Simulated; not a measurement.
Relaxing a structure of Be

The start is a generated cell, Be placed in the AFLOW prototype A_hP6_194_h (as in C). Cell shape, volume and atoms are optimised at zero target pressure with PBE (plane waves to 420 eV, PAW, scalar-relativistic). First-step values are on the input's coarse k-mesh.

Input (later rounds restart from its end on a renewed k-mesh):
Input:
```yaml
crystal:
  lattice:
    - [4.6297291, 0, 0]
    - [-2.3148645, 4.009463, 0]
    - [0, 0, 2.6338197]
  atoms:
    - { symbol: Be, position: [0.44799, 0.89598, 0.25] }
    - { symbol: Be, position: [0.55201, 0.44799, 0.75] }
    - { symbol: Be, position: [0.10402, 0.55201, 0.25] }
    - { symbol: Be, position: [0.55201, 0.10402, 0.75] }
    - { symbol: Be, position: [0.44799, 0.55201, 0.25] }
    - { symbol: Be, position: [0.89598, 0.44799, 0.75] }
basis: { ecutwfc: 420, ecutrho_ratio: 4, xc_grid: 2, fft_grid_basis: typed }
kpoints: { mp_grid: { grid: [8, 8, 12] } }
hamiltonian:
  xc: pbe
  dispersion: none
  pseudopotentials: { paw: { folder: ./paw }, kind: paw }
scf: { occupations: { method: fermi_dirac, width: 0.05 } }
relax: { f_tol: 0.01, max_steps: 100, cell: { stress_tol: 0.02 } }
output: { forces: true, stress: true }
```

**Question.** What pressure does the first self-consistent step give?

**Answer.** +116 GPa (positive: the cell is compressed).

**Question.** What symmetry does the relaxed structure have?

**Answer.** The space group goes from P6₃/mmc (No. 194) to P6/mmm (No. 191), with 3 atoms in the primitive cell.

**Question.** How much energy is released per atom?

**Answer.** 3.04 eV/atom.

**Question.** What does it relax into? Give the structure.

**Answer.** 
Space group P6/mmm (No. 191); a = b = 4.288 Å, c = 2.009 Å, α = β = 90.00°, γ = 120.00°

```csv
atom,site,symmetry,x,y,z
Be,3g,mmm,0.5000,0.5000,0.5000
```

Final values are on a 13×13×23 k-mesh of the relaxed cell. No spin polarisation in the result.

The run could not lower the symmetry of its start; a shaken copy of this end point relaxes with PBE to P6₃/mmc (No. 194), 0.90 eV/atom lower.

The relaxed structure here is a generated cell of Be: the first start was made by placing the elements on the sites of a structure type, and the end was not matched to a known phase here, so it may be hypothetical. Known forms of Be include space group No. 194.
